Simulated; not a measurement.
Sr3Ti2O7 in space group I4/mmm (No. 139; Pearson symbol tI24) under volume change, the unnamed program at the r²SCAN level (PAW), shape and atoms relaxed at each volume.

| V (Å³/atom) | E − E(relaxed) (meV/atom) | P (GPa) | gap on the k-mesh (eV) |
|---|---|---|---|
| 11.746 | 60.2 | 18.15 | 2.53 |
| 12.133 | 25.2 | 11.05 | 2.47 |
| 12.520 | 5.9 | 5.05 | 2.41 |
| 12.907 | 0.0 | 0.00 | 2.35 |
| 13.294 | 5.3 | -4.23 | 2.29 |
| 13.682 | 19.8 | -7.70 | 2.23 |
| 14.069 | 41.9 | -10.42 | 2.18 |

What does a third-order Birch–Murnaghan fit give for V₀, B₀ and B′?

V₀ = 12.91 Å³/atom, B₀ = 152 GPa, B′ = 5.1.

How does the gap respond to pressure near equilibrium?

dE_g/d ln V ≈ -1.9 eV, so dE_g/dP = −(dE_g/d ln V)/B₀ ≈ 13 meV/GPa (for the gap sampled on this mesh).

The first step of the workflow began from a Materials Project structure, measured or hypothetical; the Crystallography Open Database files this formula in space group No. 139, but the cells were not matched. Its standing as an ambient phase is unchecked. The r²SCAN relaxation kept the symmetry of its start; its stability against distortions is not shown here. The run is not spin-polarised. Scalar-relativistic: spin–orbit coupling is off unless named, which matters more the heavier the elements.

Potentials: the later of the program's two PAW sets.
